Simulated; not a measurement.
# BAs: computed property card

BAs:
```yaml
crystal:
  lattice:
    - [3.42902, 0.00000, 0.00000]
    - [-1.71451, 2.96962, 0.00000]
    - [0.00000, 0.00000, 7.40253]
  atoms:
    - { symbol: B, position: [0.00000, 0.50000, 0.33333] }
    - { symbol: B, position: [0.50000, 0.50000, 0.66667] }
    - { symbol: B, position: [0.50000, 0.00000, 0.00000] }
    - { symbol: As, position: [0.00000, 0.50000, 0.83333] }
    - { symbol: As, position: [0.50000, 0.50000, 0.16667] }
    - { symbol: As, position: [0.50000, 0.00000, 0.50000] }
```

Space group P6_422 (No. 181); conventional cell a = 3.4290 Å, b = 3.4290 Å, c = 7.4025 Å, α = 90.00°, β = 90.00°, γ = 120.00°.

Method: PBEsol (plane waves, PAW). Structure relaxed to zero pressure with the same functional. Other levels are named where they apply.

Cell and energy:

| Item | Result |
|---|---|
| Volume per atom | 12.56 Å³ |
| Density | 5.67 g/cm³ |
| Formation energy from the elements (no fitted shifts) | 375 meV/atom |

Electronic structure:

| Property | Value |
|---|---|
| Band gap | 0.31 eV (indirect) |
| Valence-band maximum | at Γ |
| Conduction-band minimum | at M (3 equivalent valleys) |
| Smallest direct gap on the standard path | 2.10 eV |
| Electron effective mass | 0.19, 0.32, 0.32 mₑ (principal values) |
| Electron effective mass with spin–orbit coupling | 0.19, 0.32, 0.32 mₑ (principal values) |
| Hole effective mass | 0.20, 0.41, 0.41 mₑ (principal values) |
| HSE06 gap on the PBEsol cell | 0.90 eV |
| Gap with spin–orbit coupling | 0.30 eV |

Mechanics:

| Item | Result |
|---|---|
| Bulk modulus (Birch–Murnaghan fit) | 147 GPa |
| Pressure derivative B′ | 4.2 |
| Elastic constants (relaxed ions, GPa) | C11 = 335, C12 = 39.8, C13 = 65.6, C33 = 313, C44 = 169 |
| Mechanical stability | stable (all eigenvalues of C positive) |
| Hill bulk and shear moduli | 147 and 150 GPa |
| Young's modulus | 336 GPa |
| Poisson's ratio | 0.12 |
| Debye temperature from the elastic constants | 722 K |
| Piezoelectric stress constants (proper, relaxed ions, C/m²) | e14 = 0.44, e25 = -0.44 |

Dielectric response:

| Item | Result |
|---|---|
| Electronic dielectric constant ε∞ (DFPT) | 15.1 (xx = yy), 17.3 (zz) |
| Static dielectric constant ε0 (ions relaxed, cell fixed) | 15.4 (xx = yy), 17.3 (zz) |
| Born charges (a third of the trace) | B -0.25, As +0.25 e |

Phonons:

| Item | Result |
|---|---|
| Highest zone-centre frequency (without LO–TO term) | 664 cm⁻¹ |
| Zone-centre stability | no imaginary mode at Γ |

The start of the workflow was typed in or built on a structure type; neither database checked (COD, Materials Project) lists it. It is not the phase usual at ambient conditions (space group No. 216). Symmetry was held in the PBEsol relaxation. Its formation energy is positive at this level, so the cell may be metastable or incomplete. Signs of piezoelectric constants follow the polarity of the cell as given. The references are the lowest solids computed at this level, not always the standard phases. Spin–orbit coupling is left out wherever it is not named.

Potentials: the earlier of the program's two PAW sets. The files were generated under PBE; for other functionals the program regenerates the frozen cores, and for LDA and PBEsol the local potential too.
